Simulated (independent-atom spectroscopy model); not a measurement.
**Neutron scattering length density of LaMnSi**

Material: LaMnSi, density 5.538 g/cm³ (from a DFT-relaxed cell). Computed from tabulated neutron scattering lengths and cross sections; absorption goes as the wavelength, and magnetic scattering is left out.

Wavelength 1.798 Å.

* Scattering length density: 1.30 × 10⁻⁶ Å⁻²
* Critical q: 0.00808 Å⁻¹
* Absorption coefficient: 0.337 cm⁻¹
* Incoherent coefficient: 0.0231 cm⁻¹
* N × coherent cross section (no crystal structure): 0.187 cm⁻¹
* 1/e length, absorption and incoherent: 27.8 mm
* X-ray scattering length density at Cu Kα (rₑNΣf₁, Henke): 40.0 × 10⁻⁶ Å⁻²
